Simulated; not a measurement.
AlRu (CsCl type, space group No. 221), a = b = c = 2.9826 Å, α = β = γ = 90.00°.

Relaxed with r²SCAN.

Q: Decompose the optical modes at the zone centre into irreducible representations, and say which are infrared and Raman allowed.

A: Point group m-3m: Γ_opt = T1u. Infrared: T1u. Raman: none.

Q: Assign frequencies (DFPT, the unnamed program at the r²SCAN level (PAW)).

A: T1u 323 cm⁻¹.

Space group Pm-3m (CsCl type). The cell was relaxed with r²SCAN under the symmetry of its start. The run is not spin-polarised. As this level gives no gap, phonon frequencies hold no LO–TO term and depend on the k-mesh and smearing (Fermi–Dirac, 0.1 eV here).

Potentials: the earlier of the program's two PAW sets.
